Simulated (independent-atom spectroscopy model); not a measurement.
## Angle-resolved photoemission from 1.8 nm Be on SiC

Simulated: angle-resolved photoelectron peak ratio of a uniform film on a substrate, with effective attenuation lengths from TPP-2M inelastic mean free paths (nominal band gaps) corrected for elastic scattering by the single-scattering albedo, Dirac-Hartree-Slater cross sections, magic-angle geometry in the dipole approximation. Angles are from the surface normal. Film Be (1.83 g/cm³) on SiC (3.21 g/cm³), photon energy 1486.7 eV, peaks Be 1s (film) and C 1s (substrate).

Attenuation lengths: 3.07 nm for the film peak in the film, 2.75 nm for the substrate peak in the film and 2.32 nm in the substrate.

The ratio is R = R∞·[1 − exp(−d/(L_f cos θ))]/exp(−d/(L_s cos θ)), with L_f and L_s the first two lengths and R∞ = 0.6553 the ratio of the bulk signals, which holds the third.

```csv
emission angle (°),film/substrate ratio
0,0.560
10,0.572
20,0.611
30,0.687
40,0.825
45,0.934
50,1.09
55,1.32
```
